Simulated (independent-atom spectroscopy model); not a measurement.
## Data sheet for MnH₂Cl₂O from an independent-atom model

Density 2.381 g/cm³ (from a DFT-relaxed cell); formula mass 144 g/mol; mass fractions Mn 38.2 %, H 1.4 %, Cl 49.3 %, O 11.1 %.

**X-ray optical constants.** Calculated from Henke scattering factors for independent atoms, n = 1 − δ + iβ; rough below about 100 eV and near edges. The attenuation length counts photoabsorption alone, and no critical angle is given where β exceeds 0.3 δ.

```tsv
hν (eV)	δ	β	attenuation length (μm)	critical angle (°)
54.2	5.974e-02	3.515e-02	0.0518	–
183.3	5.015e-03	1.891e-03	0.285	–
392.4	2.266e-03	9.790e-04	0.257	–
687	7.843e-04	3.910e-04	0.367	–
810	6.443e-04	2.394e-04	0.509	–
1240	2.998e-04	5.479e-05	1.45	1.40
2984.3	4.939e-05	7.481e-06	4.42	0.569
5414.7	1.599e-05	8.413e-07	21.7	0.324
6930.3	9.693e-06	7.787e-07	18.3	0.252
17479.3	1.566e-06	2.373e-08	238	0.101
```

The total electron density is 0.688 per Å³.

**Photoelectron survey.** Peak areas are calculated for a homogeneous solid (computed cross sections, dipole angular factors, TPP-2M paths, tabulated binding energies of the elements, no chemical shifts). The TPP-2M gap parameter is set to 0, which shortens the paths if the solid is an insulator. Listed are full shells bound by more than 14 eV, with kinetic energy above 150 eV and area above 1 % of the strongest (a doublet is listed only if both partners pass the cuts on binding and kinetic energy, and then whole if its stronger partner passes 1 %); Auger lines and the 2s levels of N, O and F are left out, and shallow levels are bands in real solids.

Conditions: photon energy 1486.7 eV, 60° between source and analyser.

Peaks as binding energy (eV) (assignment, relative intensity): 18.0 (Cl 3s, 6.5), 47.2 (Mn 3p, 23.9), 82.3 (Mn 3s, 11.5), 200.0 (Cl 2p3/2, 45.9), 202.0 (Cl 2p1/2, 23.5), 270.0 (Cl 2s, 52.3), 532.0 (O 1s, 37.0), 638.7 (Mn 2p3/2, 100.0), 649.9 (Mn 2p1/2, 51.2), 769.1 (Mn 2s, 43.6).

**Electron-excited X-ray lines.** Line intensities are computed for a thin foil, without absorption or detector efficiency. Only a fixed set of main lines is modelled (Kα, Kβ; from Sc Lℓ, Lη, Lα, Lβ1-4,6,15, Lγ1-3; from Gd Mα and Mβ, which are rough), and Siegbahn partners within 80 eV are merged at their weighted mean. Lines under 0.5 % are left out.

Conditions: 200 keV beam, spectrum up to 20 keV.

```
energy (keV)  assignment  relative intensity
       0.525     O Kα1,2                26.8
       0.556       Mn Lℓ                 4.5
       0.568       Mn Lη                 1.3
       0.637    Mn Lα1,2                33.9
       0.648      Mn Lβ1                10.5
       0.720    Mn Lβ3,4                 2.1
       2.622    Cl Kα1,2               100.0
       2.816    Cl Kβ1,3                 8.1
       5.895    Mn Kα1,2                53.7
       6.490    Mn Kβ1,3                 7.2
```

**Electron mean free paths.** Calculated: TPP-2M for λ, Dirac partial waves of free atoms for elastic scattering, and the effective attenuation length L = λ(1 − 0.738 ω), ω being the single-scattering albedo. The TPP-2M gap parameter is set to 0, which shortens the paths if the solid is an insulator. Both formulas are extrapolated above 2 keV.

TPP-2M valence count per formula unit: 29; free-electron plasmon energy 20.0 eV.

```
energy (eV)  inelastic λ (nm)  elastic (nm)  transport (nm)  albedo  attenuation length (nm)
        200             0.763         0.764            1.91   0.286                    0.602
        700              1.78          1.54            8.73   0.170                     1.56
       2000              4.06          3.02            40.1   0.092                     3.79
       2250              4.47          3.28            48.2   0.085                     4.19
       3000              5.67          4.02            75.4   0.070                     5.37
       4950              8.60          5.84             169   0.049                     8.30
       5000              8.68          5.88             172   0.048                     8.37
      10000              15.6          10.2             546   0.028                     15.3
```
